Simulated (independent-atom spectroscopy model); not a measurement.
# Ti₄SnO₁₀: X-ray fluorescence

Material: Ti₄SnO₁₀, density 4.681 g/cm³ (from a DFT-relaxed cell). Calculated with the Sherman equation for a thick sample under monochromatic light: primary fluorescence only, ideal detector. Only a fixed set of main lines is modelled (Kα, Kβ; from Sc Lℓ, Lη, Lα, Lβ1-4,6,15, Lγ1-3; from Gd Mα and Mβ, which are rough), and Siegbahn partners within 80 eV are merged at their weighted mean. Lines under 1 keV or 0.3 % are left out.

Conditions: 8.048 keV photons, incidence 45°, take-off 45° from the surface.

```
energy (keV)  assignment  relative intensity  depth (μm)
       3.045       Sn Lℓ                0.44         3.0
       3.443    Sn Lα1,2                14.8         3.8
       3.663      Sn Lβ1                 8.2         4.2
       3.734    Sn Lβ3,4                 3.7         4.3
       3.905   Sn Lβ2,15                 2.1         4.6
       4.132      Sn Lγ1                0.79         3.4
       4.376    Sn Lγ2,3                0.54         3.2
       4.509    Ti Kα1,2               100.0         3.1
       4.932    Ti Kβ1,3                15.1         3.6
```

The depth is the 1/e sampling depth of each line in this geometry.

No peak is listed for O: its lines are not excited, lie outside the range or fall under the cut.
